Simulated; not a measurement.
A run. Input:

Input:
```yaml
crystal:
  lattice:
    - [5.26, 0.0, 0.0]
    - [0.0, 5.068, 0.0]
    - [0.0, 0.0, 5.077]
  atoms:
    - { symbol: Zr, position: [0.03, 0.267, 0.25] }
    - { symbol: Zr, position: [0.97, 0.733, 0.75] }
    - { symbol: Zr, position: [0.53, 0.733, 0.25] }
    - { symbol: Zr, position: [0.47, 0.267, 0.75] }
    - { symbol: O, position: [0.361, 0.068, 0.106] }
    - { symbol: O, position: [0.639, 0.932, 0.606] }
    - { symbol: O, position: [0.861, 0.932, 0.106] }
    - { symbol: O, position: [0.139, 0.068, 0.606] }
    - { symbol: O, position: [0.229, 0.537, 0.0] }
    - { symbol: O, position: [0.771, 0.463, 0.5] }
    - { symbol: O, position: [0.729, 0.463, 0.0] }
    - { symbol: O, position: [0.271, 0.537, 0.5] }
kpoints:
  mp_grid: { grid: [5, 5, 5] }
hamiltonian:
  xc: r2scan
  pseudopotentials: { kind: paw }
scf:
  occupations: { method: gaussian, width: 0.05 }
relax:
  f_tol: 0.02
  max_steps: 150
  cell: {}
output: { eigenvalues: true }
```

Output (shortened):

```
Pseudopotential: Zr, paw, valence charge 12
Pseudopotential: O, paw, valence charge 6
Functional definition: r2SCAN
Crystal: 12 atoms, lattice volume = 135.341 Å³
Basis set: ecut = 500 eV, 3447 PW (Γ), exchange–correlation on 160×160×160 points (64 copies of the dense FFT grid, shifted against one another)
Bands: 60, of which v1, the nominal top of the filled ones, is band 48 counted from 1 (47 counted from 0)
Symmetry: 4 space group operations
Space group: Pca21 (ITA 29), of the structure as read, at distance tolerance 5.1e-5 Å
k-points: 27 of 125 (time reversal used)
SCF 1 converged in 8 iterations: F = -21352.684756 eV  dr2 = 2.28e-9
relax step   1: F+E_penalty+E_count = -21352.68475573 eV  Δ(F+E_penalty+E_count) = +0.000e0 eV  max|allowed force component| = 1.941e-1 eV/Å  Δτ_max = 0.0000 Å  P = +2.532 GPa  Ω = 135.341 Å³  (8 SCF iters, dr2 threshold 1.00e-7 eV, accepted)
Crystal: 12 atoms, lattice volume = 137.084 Å³
Basis set: ecut = 500 eV, 3511 PW (Γ), exchange–correlation on 160×160×160 points (64 copies of the dense FFT grid, shifted against one another)
SCF 2 converged in 6 iterations: F = -21352.703843 eV  dr2 = 1.59e-7
relax step   2: F+E_penalty+E_count = -21352.70384265 eV  Δ(F+E_penalty+E_count) = -1.909e-2 eV  max|allowed force component| = 7.238e-2 eV/Å  Δτ_max = 0.0194 Å  P = -0.627 GPa  Ω = 137.084 Å³  energy of the carried Pulay correction = -1.398e-3 eV  (6 SCF …
Crystal: 12 atoms, lattice volume = 136.906 Å³
Basis set: ecut = 500 eV, 3495 PW (Γ), exchange–correlation on 160×160×160 points (64 copies of the dense FFT grid, shifted against one another)
SCF 3 converged in 4 iterations: F = -21352.707177 eV  dr2 = 1.08e-6
relax step   3: F+E_penalty+E_count = -21352.70717725 eV  Δ(F+E_penalty+E_count) = -3.335e-3 eV  max|allowed force component| = 5.160e-2 eV/Å  Δτ_max = 0.0038 Å  P = -0.326 GPa  Ω = 136.906 Å³  energy of the carried Pulay correction = -1.256e-3 eV  (4 SCF …
Crystal: 12 atoms, lattice volume = 136.683 Å³
SCF 4 converged in 6 iterations: F = -21352.708851 eV  dr2 = 1.70e-8
relax step   4: F+E_penalty+E_count = -21352.70885115 eV  Δ(F+E_penalty+E_count) = -1.674e-3 eV  max|allowed force component| = 1.725e-2 eV/Å  Δτ_max = 0.0092 Å  P = +0.003 GPa  Ω = 136.683 Å³  energy of the carried Pulay correction = -1.078e-3 eV  (6 SCF …
Crystal: 12 atoms, lattice volume = 136.730 Å³
Basis set: ecut = 500 eV, 3487 PW (Γ), exchange–correlation on 160×160×160 points (64 copies of the dense FFT grid, shifted against one another)
SCF 5 converged in 6 iterations: F = -21352.708925 eV  dr2 = 2.17e-9
relax step   5: F+E_penalty+E_count = -21352.70892480 eV  Δ(F+E_penalty+E_count) = -7.365e-5 eV  max|allowed force component| = 7.053e-3 eV/Å  Δτ_max = 0.0038 Å  P = +0.028 GPa  Ω = 136.730 Å³  energy of the carried Pulay correction = -1.116e-3 eV  (6 SCF …
Crystal: 12 atoms, lattice volume = 136.730 Å³
SCF 6 converged in 5 iterations: F = -21352.710047 eV  dr2 = 8.45e-11
relax step   6: F+E_penalty+E_count = -21352.71004671 eV  Δ(F+E_penalty+E_count) = -1.122e-3 eV  max|allowed force component| = 7.074e-3 eV/Å  Δτ_max = 0.0000 Å  P = +0.023 GPa  Ω = 136.730 Å³  stress off target by 2.82e-2 GPa  SCF on the basis re-selected at …
SCF converged after 5 iterations
Stability not checked: this state was not tested for a lower state beside it, because too few of the mixer's solves of this state at the end of the SCF gave a …
Free energy (F): -21352.710047 eV
Harris-Foulkes:  -21352.710047 eV  (|F-HF|=7.28e-12)
Internal energy: -21352.710047 eV  (E = F + TS)
E sigma→0 (E₀):  -21352.710047 eV
Fermi energy:    12.959674 eV
--- Per-component energies (eV) ---
  E_band       = -390.400817
  E_kinetic    = 2755.320221
  E_local      = -4758.982165  (includes V_loc(G=0)·N_el)
  E_nonlocal   = 678.300819
  E_hartree    = 1573.455465
  E_xc         = -1221.458951
  E_vxc        = -1704.407056  (∫ρ·V_xc dr)
  E_paw        = -13158.340783  (= ΣΔE_a)
  E_vpaw       = -611.306541  (= ΣTr[D̂ρ^β])
  E_aug_tail   = 0.008107  (compensation charges beyond the density's cutoff)
  E_vtau       = 103.755172  (kinetic-family band-sum trace: ∫τ·v_τ [+ j·A + Jᵃ·Aᵃ] dr)
  E_ewald      = -7220.098266
  E_core_change = -0.914494  (= ΣΔE_core)
  E_smearing   =  0.000000  (= −TS)
  E_closure    = 0.000000  (closes the sum)
  Σ components = -21352.710047   (vs F -21352.710047, Δ=0.00e0)
--- Forces (eV/Å), atoms counted from 1 ---
  atom   1  Zr    -0.00221686     0.00707380     0.00018493
  atom   2  Zr     0.00221686    -0.00707380     0.00018493
  atom   3  Zr    -0.00221686    -0.00707380     0.00018493
  atom   4  Zr     0.00221686     0.00707380     0.00018493
  atom   5  O     -0.00178807     0.00281552    -0.00204629
  atom   6  O      0.00178807    -0.00281552    -0.00204629
  atom   7  O     -0.00178807    -0.00281552    -0.00204629
  atom   8  O      0.00178807     0.00281552    -0.00204629
  atom   9  O      0.00570249    -0.00066282     0.00185296
  atom  10  O     -0.00570249     0.00066282     0.00185296
  atom  11  O      0.00570249     0.00066282     0.00185296
  atom  12  O     -0.00570249    -0.00066282     0.00185296
  max |Σ_I F_I| component: 3.36e-5 eV/Å
--- Stress (GPa, compression-positive) ---
        0.017302       0.000000       0.000000
        0.000000       0.024584       0.000000
        0.000000       0.000000       0.028235
  P = ⅓ Tr σ = 0.0234 GPa (0.234 kbar)
--- Band table (eV; the first three rows and the last of 27) ---
  k-point 0: bands = ["-38.3365", "-38.2756", "-38.2735", "-38.2703", "-16.2527", "-16.2504", "-16.2221", "-15.8097", "-15.7179", "-15.6809", "-15.6772", "-15.6418", "-15.6235", "-15.5030", "-15.4817", "-15.4747", "-7.9173", "-6.8357", "-6.6932", "-6.6865", …
  k-point 1: bands = ["-38.3302", "-38.2766", "-38.2754", "-38.2737", "-16.2054", "-16.1937", "-16.1896", "-15.8561", "-15.7323", "-15.7059", "-15.6904", "-15.6438", "-15.5997", "-15.5402", "-15.5197", "-15.4971", "-7.7418", "-6.8159", "-6.7017", "-6.6505", …
  k-point 2: bands = ["-38.3137", "-38.2932", "-38.2748", "-38.2742", "-16.0996", "-16.0857", "-16.0562", "-15.9747", "-15.8470", "-15.7690", "-15.6795", "-15.6740", "-15.5871", "-15.5697", "-15.5593", "-15.5330", "-7.2956", "-6.8033", "-6.7705", "-6.7276", …
  k-point 26: bands = ["-38.2958", "-38.2901", "-38.2859", "-38.2837", "-16.2179", "-16.1967", "-16.1750", "-16.1395", "-15.6668", "-15.6384", "-15.6071", "-15.5871", "-15.5662", "-15.5497", "-15.5341", "-15.5235", "-7.1249", "-7.0164", "-6.9478", "-6.9195", …
--- Relaxed structure (5 steps of the walk, 5 accepted, 1 SCFs on fresh bases) ---
  F+E_penalty+E_count = -21352.71004671 eV   max|allowed force component| = 7.074e-3 eV/Å   (the final SCF, on the basis selected at the relaxed cell)
  cell:  # Å, volume = 136.7301 Å³
    - [5.287324403495143, 0.0, 0.0]
    - [0.0, 5.072611984619812, 0.0]
    - [0.0, 0.0, 5.097959477512427]
  atoms:
    - { symbol: Zr, position: [0.030585337792105885, 0.2664019205252473, 0.2488384596409756] }
    - { symbol: Zr, position: [0.9694146622078941, 0.7335980794747526, 0.7488384596409754] }
    - { symbol: Zr, position: [0.5305853377921059, 0.7335980794747526, 0.2488384596409756] }
    - { symbol: Zr, position: [0.469414662207894, 0.2664019205252473, 0.7488384596409754] }
    - { symbol: O, position: [0.36584845870731914, 0.06764409932421074, 0.1071347017030846] }
    - { symbol: O, position: [0.6341515412926808, 0.9323559006757892, 0.6071347017030846] }
    - { symbol: O, position: [0.8658484587073192, 0.9323559006757892, 0.1071347017030846] }
    - { symbol: O, position: [0.13415154129268086, 0.06764409932421074, 0.6071347017030846] }
    - { symbol: O, position: [0.229135901331841, 0.5362738860655243, 2.683865593978616e-5] }
    - { symbol: O, position: [0.770864098668159, 0.4637261139344755, 0.5000268386559397] }
    - { symbol: O, position: [0.7291359013318408, 0.4637261139344755, 2.68386559397862e-5] }
    - { symbol: O, position: [0.27086409866815897, 0.5362738860655243, 0.5000268386559397] }
```

Cost: about 4 core-minutes (a rough figure) on shared cores.

Space group Pca2_1. The r²SCAN relaxation kept the symmetry of its start. No spin polarisation was allowed. Spin–orbit coupling is left out wherever it is not named.

Potentials: the later of the program's two PAW sets.

The program is a plane-wave DFT code.
